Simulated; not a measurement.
AlN:
```
AlN
1.0
    0.00000     2.03528     2.03528
    2.03528     0.00000     2.03528
    2.03528     2.03528     0.00000
Al N
1 1
Direct
  0.00000   0.00000   0.00000
  0.50000   0.50000   0.50000
```

Tensor components refer to the Cartesian frame of this cell.

Give the high-frequency dielectric tensor and the Born effective charge tensors of the independent atoms from DFPT, PBE in a plane-wave PAW code.


ε∞:
```
5.19  0.00  0.00
0.00  5.19  0.00
0.00  0.00  5.19
```
Z* of atom 1 (Al), rows: field, columns: displacement, in e:
```
2.99  0.00  0.00
0.00  2.99  0.00
0.00  0.00  2.99
```
Z* of atom 2 (N), rows: field, columns: displacement, in e:
```
-2.99   0.00   0.00
 0.00  -2.99   0.00
 0.00   0.00  -2.99
```

Static charges for comparison (Bader): Al1 +2.49, N2 -2.49 e. Born charges measure polarisation by displacement and can exceed these by far.

Space group Fm-3m (rock salt). This is a known high-pressure phase of the composition, computed here at zero pressure and temperature. Symmetry was held in the PBE relaxation; phonons on a q-mesh show no instability.

Potentials: the later of the program's two PAW sets.
